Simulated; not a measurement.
# F started on a Mg site next to Mg started in the widest void in rocksalt MgO, 65 atoms, charge +1

Level of theory: DFT, PBEsol, PAW, plane waves.

Input file:

```yaml
crystal:
  lattice:
    - [8.428808, 0.000000, 0.000000]
    - [0.000000, 8.428808, 0.000000]
    - [0.000000, 0.000000, 8.428808]
  atoms:
    - { symbol: O, position: [0.251595, 0.002085, 0.998238] }
    - { symbol: O, position: [0.248704, 0.002927, 0.499383] }
    - { symbol: O, position: [0.253868, 0.500539, 0.004547] }
    - { symbol: O, position: [0.252995, 0.496928, 0.499003] }
    - { symbol: O, position: [0.746451, 0.001536, 0.002359] }
    - { symbol: O, position: [0.750839, 0.996427, 0.502584] }
    - { symbol: O, position: [0.749328, 0.500453, 0.000376] }
    - { symbol: O, position: [0.750518, 0.498577, 0.500798] }
    - { symbol: O, position: [0.002194, 0.254568, 0.000405] }
    - { symbol: O, position: [0.997501, 0.247416, 0.495374] }
    - { symbol: O, position: [0.998453, 0.748714, 0.003237] }
    - { symbol: O, position: [0.003265, 0.749363, 0.498966] }
    - { symbol: O, position: [0.499923, 0.247616, 0.001038] }
    - { symbol: O, position: [0.501136, 0.249398, 0.497454] }
    - { symbol: O, position: [0.501084, 0.747898, 0.998434] }
    - { symbol: O, position: [0.498155, 0.753113, 0.503446] }
    - { symbol: O, position: [0.000677, 0.999708, 0.247839] }
    - { symbol: O, position: [0.995761, 0.999666, 0.752057] }
    - { symbol: O, position: [0.997447, 0.498532, 0.249933] }
    - { symbol: O, position: [0.996126, 0.501129, 0.751472] }
    - { symbol: O, position: [0.496559, 0.000117, 0.249405] }
    - { symbol: O, position: [0.500955, 0.002655, 0.749804] }
    - { symbol: O, position: [0.496728, 0.500816, 0.251021] }
    - { symbol: O, position: [0.497546, 0.499071, 0.751742] }
    - { symbol: O, position: [0.243525, 0.250037, 0.247848] }
    - { symbol: O, position: [0.251271, 0.249493, 0.755168] }
    - { symbol: O, position: [0.248211, 0.748723, 0.249312] }
    - { symbol: O, position: [0.251546, 0.753616, 0.750815] }
    - { symbol: O, position: [0.750955, 0.254244, 0.250925] }
    - { symbol: O, position: [0.748443, 0.249894, 0.749505] }
    - { symbol: O, position: [0.749149, 0.746910, 0.249651] }
    - { symbol: O, position: [0.752669, 0.750949, 0.747970] }
    - { symbol: Mg, position: [0.000873, 0.999486, 0.997831] }
    - { symbol: Mg, position: [0.999950, 0.999294, 0.500189] }
    - { symbol: Mg, position: [0.003322, 0.499972, 0.998976] }
    - { symbol: Mg, position: [0.000281, 0.499273, 0.499760] }
    - { symbol: Mg, position: [0.496280, 0.001819, 0.997911] }
    - { symbol: Mg, position: [0.502338, 0.001401, 0.501302] }
    - { symbol: Mg, position: [0.500957, 0.501299, 0.999585] }
    - { symbol: Mg, position: [0.247181, 0.251175, 0.000290] }
    - { symbol: Mg, position: [0.249381, 0.250147, 0.502449] }
    - { symbol: Mg, position: [0.250219, 0.754142, 0.999389] }
    - { symbol: Mg, position: [0.248225, 0.754441, 0.503164] }
    - { symbol: Mg, position: [0.747670, 0.252703, 0.998052] }
    - { symbol: Mg, position: [0.749556, 0.252237, 0.502300] }
    - { symbol: Mg, position: [0.752216, 0.750184, 0.003855] }
    - { symbol: Mg, position: [0.751421, 0.746144, 0.502391] }
    - { symbol: Mg, position: [0.249116, 0.996382, 0.249760] }
    - { symbol: Mg, position: [0.250398, 0.997328, 0.747120] }
    - { symbol: Mg, position: [0.250765, 0.498155, 0.251286] }
    - { symbol: Mg, position: [0.251622, 0.499626, 0.750496] }
    - { symbol: Mg, position: [0.748736, 0.001007, 0.252124] }
    - { symbol: Mg, position: [0.752623, 0.002067, 0.746902] }
    - { symbol: Mg, position: [0.753349, 0.498722, 0.246626] }
    - { symbol: Mg, position: [0.748529, 0.500237, 0.751834] }
    - { symbol: Mg, position: [0.000133, 0.253815, 0.251662] }
    - { symbol: Mg, position: [0.999409, 0.244695, 0.753138] }
    - { symbol: Mg, position: [0.000215, 0.752552, 0.249261] }
    - { symbol: Mg, position: [0.998513, 0.752037, 0.748125] }
    - { symbol: Mg, position: [0.496979, 0.251847, 0.249203] }
    - { symbol: Mg, position: [0.498077, 0.249752, 0.750522] }
    - { symbol: Mg, position: [0.493817, 0.747328, 0.247745] }
    - { symbol: Mg, position: [0.496879, 0.751139, 0.749402] }
    - { symbol: Mg, position: [0.376104, 0.377304, 0.374212] }
    - { symbol: F, position: [0.500594, 0.497483, 0.501110] }
  symmetry: { detect: false }
kpoints:
  mp_grid: { grid: [1, 1, 1], shift: [0.25, 0.25, 0.25] }
hamiltonian:
  xc: pbesol
total_charge: 1
scf:
  occupations: { method: fermi_dirac, width: 0.01 }
relax:
  f_tol: 0.03
  max_steps: 80
  escape_saddle: false
  adjacent_minimum: "off"
output:
  forces: true
  eigenvalues: true
  populations: true
  charged_corrections: { epsilon: 9.8 }
  write_density: true
  write_potential: true
  elf: true
  volumetric_format: npy
```

Started with:

```sh
dft run in.yaml --threads 2 --pin off --max-ram 30400MiB --runs-dir r --events-out ev --progress --plain --backend cuda --devices 0, --max-vram 18GiB
```

Output (machine lines and repeated set-up lines are left out; […] marks rows cut from tables):

```
Pseudopotentials: kind: paw
Functional definition: PBEsol
  exchange = pbesol_x
  correlation = pbesol_c
Crystal: 65 atoms, lattice volume = 598.823 Å³
Basis set: ecut = 420 eV, 11753 PW (Γ), exchange–correlation on 120×120×120 points (8 copies of the dense FFT grid, shifted against one another)
Bands: 324, of which v1, the nominal top of the filled ones, is band 259 counted from 1 (258 counted from 0)
Symmetry: 1 space group operations
k-points: 1
Non-local potential: O, projectors of the file, l = 0: 2, l = 1: 2, l = 2: 1
Non-local potential: Mg, projectors of the file, l = 0: 3, l = 1: 2, l = 2: 1
[…]
Initial density: superposition of atomic densities (neutral atoms scaled as one to the charged cell's electrons: chi_scale 0, normalization atom), corrected by the library's trained network
Initial wavefunctions: pseudopotential atomic-orbital guess
Functional: x = pbesol(κ = 0.804, μ = 0.12345679012345678), c = pbesol(β = 0.046)
SCF iter   1: F=—  HF=-80020.017254 eV  |F-HF|=—  |Δ(HF+E_count)|=         —  Δρ=3.40e-2  dr2=7.33e0  ethr=1.77e-3  ⟨swp⟩=6.0  Hψ=1265  notcnv=0  defer=17
[…]
SCF iter   2: F=—  HF=-80019.186675 eV  |F-HF|=—  |Δ(HF+E_count)|=   8.31e-1  Δρ=3.48e-2  dr2=4.27e0  ethr=1.41e-3  ⟨swp⟩=2.0  Hψ=509  notcnv=0  defer=60
[…]
SCF 1 converged in 15 iterations: F = -80018.512740 eV  dr2 = 5.61e-6
[…]
relax step   1: F+E_penalty+E_count = -80018.51274034 eV  Δ(F+E_penalty+E_count) = +0.000e0 eV  max|allowed force component| = 6.311e0 eV/Å  Δτ_max = 0.0000 Å  (15 SCF iters, dr2 threshold 2.25e-5 eV, accepted)
Initial density: handed on by an earlier stage of this run
Initial wavefunctions: those handed on with the density
[…]
[…]
relax step   2: F+E_penalty+E_count = -80023.66579528 eV  Δ(F+E_penalty+E_count) = -5.153e0 eV  max|allowed force component| = 4.662e0 eV/Å  Δτ_max = 0.1398 Å  (14 SCF iters, dr2 threshold 1.00e-4 eV, accepted)
[…]
relax step   3: F+E_penalty+E_count = -80026.99313909 eV  Δ(F+E_penalty+E_count) = -3.327e0 eV  max|allowed force component| = 2.321e0 eV/Å  Δτ_max = 0.1950 Å  (13 SCF iters, dr2 threshold 1.00e-4 eV, accepted)
[…]
relax step   4: F+E_penalty+E_count = -80027.94258425 eV  Δ(F+E_penalty+E_count) = -9.494e-1 eV  max|allowed force component| = 1.268e0 eV/Å  Δτ_max = 0.1974 Å  (13 SCF iters, dr2 threshold 1.00e-4 eV, accepted)
[…]
relax step   5: F+E_penalty+E_count = -80028.58090872 eV  Δ(F+E_penalty+E_count) = -6.383e-1 eV  max|allowed force component| = 1.082e0 eV/Å  Δτ_max = 0.2000 Å  (13 SCF iters, dr2 threshold 1.00e-4 eV, accepted)
[…]
relax step   6: F+E_penalty+E_count = -80029.32277774 eV  Δ(F+E_penalty+E_count) = -7.419e-1 eV  max|allowed force component| = 1.162e0 eV/Å  Δτ_max = 0.1994 Å  (14 SCF iters, dr2 threshold 1.00e-4 eV, accepted)
[…]
relax step   7: F+E_penalty+E_count = -80030.09920334 eV  Δ(F+E_penalty+E_count) = -7.764e-1 eV  max|allowed force component| = 1.242e0 eV/Å  Δτ_max = 0.1951 Å  (7 SCF iters, dr2 threshold 1.00e-4 eV, accepted)
[…]
relax step   8: F+E_penalty+E_count = -80030.77100008 eV  Δ(F+E_penalty+E_count) = -6.718e-1 eV  max|allowed force component| = 7.329e-1 eV/Å  Δτ_max = 0.1903 Å  (7 SCF iters, dr2 threshold 1.00e-4 eV, accepted)
[…]
relax step   9: F+E_penalty+E_count = -80031.30093520 eV  Δ(F+E_penalty+E_count) = -5.299e-1 eV  max|allowed force component| = 9.549e-1 eV/Å  Δτ_max = 0.2000 Å  (7 SCF iters, dr2 threshold 1.00e-4 eV, accepted)
[…]
relax step  10: F+E_penalty+E_count = -80031.71885828 eV  Δ(F+E_penalty+E_count) = -4.179e-1 eV  max|allowed force component| = 9.365e-1 eV/Å  Δτ_max = 0.2000 Å  (6 SCF iters, dr2 threshold 1.00e-4 eV, accepted)
[…]
relax step  11: F+E_penalty+E_count = -80031.91428537 eV  Δ(F+E_penalty+E_count) = -1.954e-1 eV  max|allowed force component| = 2.290e-1 eV/Å  Δτ_max = 0.1975 Å  (6 SCF iters, dr2 threshold 1.00e-4 eV, accepted)
[…]
relax step  12: F+E_penalty+E_count = -80031.87722201 eV  Δ(F+E_penalty+E_count) = +3.706e-2 eV  max|allowed force component| = 4.607e-1 eV/Å  Δτ_max = 0.1219 Å  (6 SCF iters, dr2 threshold 3.28e-6 eV, rejected (line search))
[…]
relax step  13: F+E_penalty+E_count = -80031.93620665 eV  Δ(F+E_penalty+E_count) = -2.192e-2 eV  max|allowed force component| = 1.276e-1 eV/Å  Δτ_max = 0.0463 Å  (7 SCF iters, accepted)
[…]
relax step  14: F+E_penalty+E_count = -80031.94126480 eV  Δ(F+E_penalty+E_count) = -5.058e-3 eV  max|allowed force component| = 6.814e-2 eV/Å  Δτ_max = 0.0117 Å  (6 SCF iters, dr2 threshold 1.02e-6 eV, accepted)
[…]
SCF 15 converged in 6 iterations: F = -80031.942218 eV  dr2 = 3.13e-9
  greatest PAW one-centre occupation: 1.000 electrons in one spin orbital (limit 2), on the Mg atom at site 35 (counted from 0), in its partial waves of l = 0
relax step  15: F+E_penalty+E_count = -80031.94221803 eV  Δ(F+E_penalty+E_count) = -9.532e-4 eV  max|allowed force component| = 2.130e-2 eV/Å  Δτ_max = 0.0069 Å  (6 SCF iters, dr2 threshold 1.32e-6 eV, accepted)
[…]
preconditioner: auto → Resta (q_TF=auto, 2.663 Å⁻¹)  ε∞=3.4  [insulator: Δε(μ)=0.889 eV  Ē_g=15.753 eV  σ=0.010 eV  W_gap=1.00  n_scr=178 (ndim 8)  ℏωp=24.5 eV  f_vac=0.000  D(μ)=0.00/eV (n_scr^D=0)  ε∞_Penn≈3.4]
[…]
SCF iter   5: F=-80031.942218 eV  HF=-80031.942218 eV  |F-HF|=2.84e-9  |Δ(HF+E_count)|=   1.14e-8  Δρ=1.20e-6  dr2=2.77e-9  ethr=2.30e-12  ⟨swp⟩=2.0  Hψ=521  notcnv=0
SCF iter   6: F=-80031.942218 eV  HF=-80031.942218 eV  |F-HF|=1.02e-9  |Δ(HF+E_count)|=   2.05e-9  Δρ=7.24e-7  dr2=9.99e-10  ethr=1.00e-12  ⟨swp⟩=5.0  Hψ=1496  notcnv=0
SCF 16 converged in 6 iterations: F = -80031.942218 eV  dr2 = 9.99e-10
relax step  16: F+E_penalty+E_count = -80031.94221803 eV  Δ(F+E_penalty+E_count) = -5.239e-10 eV  max|allowed force component| = 2.130e-2 eV/Å  Δτ_max = 0.0000 Å  (6 SCF iters, accepted)
SCF converged after 6 iterations
Free energy (F): -80031.942218 eV
Harris-Foulkes:  -80031.942218 eV  (|F-HF|=1.02e-9)
Internal energy: -80031.942218 eV  (E = F + TS)
E sigma→0 (E₀):  -80031.942218 eV
Fermi energy:    8.461407 eV
--- Per-component energies (eV) ---
  E_band       = -9316.818000
  E_kinetic    = 8362.018390
  E_local      = -51602.291636  (includes V_loc(G=0)·N_el)
  E_nonlocal   = 4674.227668
  E_hartree    = 17823.968411
  E_xc         = -3397.091739
  E_vxc        = -4377.263787  (∫ρ·V_xc dr)
  E_paw        = -14049.598046  (= ΣΔE_a)
  E_vpaw       = -2021.528214  (= ΣTr[D̂ρ^β])
  E_aug_tail   = 0.082008  (compensation charges beyond the density's cutoff)
  E_ewald      = -41846.312522
  E_core_change = 3.055248  (= ΣΔE_core)
  E_smearing   = -0.000000  (= −TS)
  E_closure    = -0.000000  (closes the sum)
  E_deformation_potential = 18.472453  (in the stress; not in F)
  Σ components = -80031.942218   (vs F -80031.942218, Δ=0.00e0)
--- Forces (eV/Å), atoms counted from 1 ---
  atom   1  O     -0.00071790     0.00697780     0.00589051
  atom   2  O      0.00057310     0.00378984    -0.00364809
  atom   3  O      0.00002937    -0.00454135     0.00348041
  atom   4  O      0.01319709     0.00363663     0.00445687
  atom   5  O     -0.00216141     0.00039577    -0.00084639
  atom   6  O     -0.00308872    -0.00151757     0.00256773
  atom   7  O     -0.00261738     0.00119143    -0.00280071
  atom   8  O     -0.02130275     0.00405459     0.01102304
  atom   9  O      0.00972336     0.00166350     0.00551465
  atom  10  O      0.01087408    -0.00494389    -0.00576318
  atom  11  O      0.00316334    -0.00241206    -0.00016561
  atom  12  O      0.00702959     0.00162382     0.00128179
  atom  13  O     -0.00673864    -0.00002776     0.00254138
  atom  14  O     -0.00294356     0.00001675     0.00653552
  atom  15  O     -0.00290764    -0.00178576     0.00252005
  atom  16  O     -0.00111604    -0.00704176     0.00265762
  atom  17  O      0.00867243     0.00443211     0.00148624
  atom  18  O      0.00208335    -0.00059548    -0.00205005
  atom  19  O      0.01136852    -0.00498176    -0.00590221
  atom  20  O      0.00827243     0.00176219     0.00173365
  atom  21  O     -0.00603376     0.00409782    -0.00000817
  atom  22  O     -0.00181286     0.00358694    -0.00252792
  atom  23  O     -0.00385600     0.00407500    -0.00102080
  atom  24  O      0.00056636     0.00003922    -0.00930796
  atom  25  O     -0.00171392    -0.00121269    -0.00269730
  atom  26  O      0.00109258     0.00145323    -0.00082671
  atom  27  O     -0.00106128    -0.00190115     0.00061799
[…]
  atom  40  Mg    -0.00269047     0.00199264    -0.00085836
  atom  41  Mg    -0.00036055    -0.00518546     0.00014557
  atom  42  Mg    -0.00016536    -0.00316358    -0.00129809
  atom  43  Mg    -0.00030722     0.00239534     0.00287589
  atom  44  Mg     0.00141358    -0.00336458    -0.00472833
  atom  45  Mg    -0.00083319     0.01787397     0.00202042
  atom  46  Mg    -0.00218022     0.00198156     0.00242511
  atom  47  Mg    -0.00682485    -0.01634368    -0.00054909
  atom  48  Mg    -0.00371767    -0.00123803     0.00346038
  atom  49  Mg     0.00010378    -0.00146033    -0.00472366
  atom  50  Mg     0.00211364     0.00012589    -0.00375993
  atom  51  Mg    -0.00261146     0.00283381     0.00069673
  atom  52  Mg     0.00259977    -0.00472482    -0.00367148
  atom  53  Mg    -0.00277459     0.00234835     0.00210237
  atom  54  Mg    -0.00362591     0.00277683     0.01641841
  atom  55  Mg    -0.00564720     0.00034968    -0.01733314
  atom  56  Mg    -0.00190139    -0.00347361    -0.00081422
  atom  57  Mg    -0.00732857     0.00155669    -0.00093363
  atom  58  Mg    -0.00724259     0.00172429     0.00039440
  atom  59  Mg    -0.00151079    -0.00221840    -0.00137564
  atom  60  Mg     0.00431921     0.00603315     0.00519228
  atom  61  Mg     0.00874084    -0.00243468    -0.00782704
  atom  62  Mg     0.00845200    -0.00844044    -0.00098275
  atom  63  Mg     0.00319177     0.00475555     0.00301852
  atom  64  Mg     0.02087981    -0.00056409    -0.00242466
  atom  65  F     -0.00054490    -0.00360215    -0.00186277
  max |Σ_I F_I| component: 1.44e-4 eV/Å
--- Charged-cell corrections in eV (Makov–Payne, q = +1.000 e, ε = 9.800) ---
  F (periodic)     = -80031.942218  (uncorrected; the corrections below are reported, never added to it)
  E_corr1          = +0.247306  (monopole, q²α_M/2εL)
  F Makov-Payne    = -80031.694912  (F + E_corr1; no measured alignment; for a localised charge, not one spread in a band: unchecked)
--- Band table (eV) ---
  k-point 0: bands = ["-63.9571", "-63.9560", "-63.9334", "-63.6639", "-63.6626", "-63.6619", "-63.6605", "-63.6573", "-63.6567", "-63.6556", "-63.6538", "-63.6367", "-63.6348", "-63.6249", "-63.6229", "-63.6202", "-63.6117", "-63.6089", "-63.6066", "-63.5978", "-63.5966", "-63.5919", "-63.5898", "-63.5880", "-63.5863", "-63.5818", "-63.5815", "-63.5803", "-63.5787", "-63.5782", "-63.5748", "-63.5 …
--- Relaxed structure (16 steps of the walk, 15 accepted, 0 SCFs on fresh bases) ---
  F+E_penalty+E_count = -80031.94221803 eV   max|allowed force component| = 2.130e-2 eV/Å
  atoms:
    - { symbol: O, position: [0.24389640606573387, -0.0018478668213234655, 0.9981634067038438] }
    - { symbol: O, position: [0.24367888726171516, -0.001417500994738781, 0.49825199975930873] }
    - { symbol: O, position: [0.24365149549312243, 0.49825752033292353, -0.0013953118911922905] }
    - { symbol: O, position: [0.24339475188826848, 0.4983679811801027, 0.4983616336470748] }
    - { symbol: O, position: [0.7438571483417963, -0.001875141240710232, -0.001877124231050758] }
    - { symbol: O, position: [0.7438662065344182, 0.9986369980288576, 0.49822840439482236] }
    - { symbol: O, position: [0.7438522458610426, 0.49824999240048573, -0.0013724396514159637] }
    - { symbol: O, position: [0.8029455244918193, 0.4441608414452331, 0.4438762944822207] }
    - { symbol: O, position: [-0.005945096713341167, 0.24801766418433022, -0.0037731158394965617] }
    - { symbol: O, position: [1.0004176315815516, 0.2422723782242879, 0.49653836937995327] }
    - { symbol: O, position: [0.9933019015309782, 0.7474607300488955, -0.0012714483755035951] }
    - { symbol: O, position: [-0.008656098775581317, 0.746401706573872, 0.4985163625156308] }
    - { symbol: O, position: [0.49444672886216895, 0.24885835369508916, -0.0018464738224621717] }
    - { symbol: O, position: [0.4960004665177148, 0.2512733376625729, 0.49816696155754] }
    - { symbol: O, position: [0.49376451930899423, 0.748304106031396, 0.9999980308903106] }
    - { symbol: O, position: [0.48809135086764305, 0.7538360787128068, 0.49862812522616456] }
    - { symbol: O, position: [-0.005936022723819479, 0.9962346220548162, 0.2480136724985436] }
    - { symbol: O, position: [0.9933195214867494, 0.9987163717164392, 0.747477450543921] }
    - { symbol: O, position: [1.0003841705096113, 0.49649441115597776, 0.2422978919417304] }
    - { symbol: O, position: [0.9913296450936175, 0.49850937727056827, 0.7464100119428009] }
    - { symbol: O, position: [0.49443812214714755, -0.0018530318277532529, 0.2488451088535709] }
    - { symbol: O, position: [0.4937651779405657, -5.5849824252210646e-6, 0.7483088815510479] }
    - { symbol: O, position: [0.49597392095542847, 0.4981970658334222, 0.25125597204904954] }
    - { symbol: O, position: [0.48805383733774454, 0.498662249962985, 0.7538766456025551] }
    - { symbol: O, position: [0.2459196016218248, 0.24795861066933575, 0.24796463025232424] }
    - { symbol: O, position: [0.2436672205219692, 0.24901253215338928, 0.747389551685068] }
    - { symbol: O, position: [0.24366405777558311, 0.7473817825654632, 0.24901427030460124] }
    - { symbol: O, position: [0.24204414673163252, 0.7485263796110411, 0.7485325631114493] }
    - { symbol: O, position: [0.7444302035408358, 0.2416513276801443, 0.2416411164064414] }
    - { symbol: O, position: [0.7438082294675473, 0.25156144597546337, 0.7456082910146461] }
    - { symbol: O, position: [0.7437726914927859, 0.7456271227248112, 0.2515298376406665] }
    - { symbol: O, position: [0.7444390485207677, 0.7531481225029684, 0.7531456755273347] }
    - { symbol: Mg, position: [-0.00513492369971562, 0.9980545170294864, 0.9980498885939031] }
    - { symbol: Mg, position: [0.997133496099639, 0.9968412395664961, 0.497536300313158] }
    - { symbol: Mg, position: [-0.0028671783343311797, 0.49752102347628036, 0.9968486076329235] }
    - { symbol: Mg, position: [0.014618300533150011, 0.5009763550730146, 0.5010108281230273] }
    - { symbol: Mg, position: [0.4929044992873425, -0.0015190191131134528, 0.9984766154983125] }
    - { symbol: Mg, position: [0.4904002604841126, -0.000705781759871919, 0.4986599510773668] }
    - { symbol: Mg, position: [0.4903546200166472, 0.49867435239272695, 0.999279576327192] }
    - { symbol: Mg, position: [0.24402632696402854, 0.24685398904112768, -0.001977917666071049] }
    - { symbol: Mg, position: [0.2453121435354557, 0.2444612681937269, 0.49740702974457224] }
    - { symbol: Mg, position: [0.2435434521709421, 0.7495716477745981, 0.998709400512308] }
    - { symbol: Mg, position: [0.24298626611585722, 0.7525779558653103, 0.4988515867582531] }
    - { symbol: Mg, position: [0.7444538077603312, 0.24419881609162633, 0.9970025321175003] }
    - { symbol: Mg, position: [0.7426167659703794, 0.22967761901213637, 0.49845330185470504] }
    - { symbol: Mg, position: [0.743503460698603, 0.7521658727066788, -0.0011472090626813947] }
    - { symbol: Mg, position: [0.7451410449399787, 0.7681186089002588, 0.4978405584568562] }
    - { symbol: Mg, position: [0.24403111072299316, 0.998021140310645, 0.24685308038756146] }
    - { symbol: Mg, position: [0.24355533589889183, 0.9987019550879, 0.7495775701774895] }
    - { symbol: Mg, position: [0.24530669622860476, 0.4974026705886209, 0.24447590886435133] }
    - { symbol: Mg, position: [0.24298493595981596, 0.4988546007795336, 0.7525890293175799] }
    - { symbol: Mg, position: [0.7444446553238048, -0.0030003251044772032, 0.24421417248230656] }
    - { symbol: Mg, position: [0.7435132509727012, -0.001130989315170501, 0.7521300809475718] }
    - { symbol: Mg, position: [0.7425087308105062, 0.498529627316854, 0.22955771134965833] }
    - { symbol: Mg, position: [0.7451551380618667, 0.4978293513282488, 0.7681838122503751] }
    - { symbol: Mg, position: [-0.005018274666317365, 0.24667926180484795, 0.24668262047925274] }
    - { symbol: Mg, position: [0.9947211674592145, 0.24724801332679242, 0.7472734763790269] }
    - { symbol: Mg, position: [-0.005299466942526955, 0.7472644320416407, 0.24727678751703536] }
    - { symbol: Mg, position: [0.9929465781363371, 0.7500356955904895, 0.7500294855676941] }
    - { symbol: Mg, position: [0.4950199586914437, 0.24676264095253977, 0.24676768258763887] }
    - { symbol: Mg, position: [0.4927422624542263, 0.24917337973497966, 0.7495903027170554] }
    - { symbol: Mg, position: [0.4927304341271703, 0.7496099882550744, 0.2491605874386216] }
    - { symbol: Mg, position: [0.4926117974637273, 0.7496824785149451, 0.7496880739954879] }
    - { symbol: Mg, position: [0.47172710954046854, 0.4965205961851408, 0.4965145180029492] }
    - { symbol: F, position: [0.6829935956766172, 0.5538780338201843, 0.5540098035855185] }
--- Löwdin populations: 65 sites ---
  site symbol       q [e]
     0      O      7.3712
     1      O      7.3618
[…]
    63     Mg      8.4487
    64      F      7.4307
  spilling = 0.009070 (of n_electrons = 518.000000)
```

Absolute energies hang on the potentials; compare differences alone.

One k point and one spin start were run, so the state needn't be the lowest, and an added charge can sit in a band of the host.

Time: 45 s of wall time on one NVIDIA H100 with 2 processor threads, on a host shared with other runs; peak host memory 1.3 GiB.
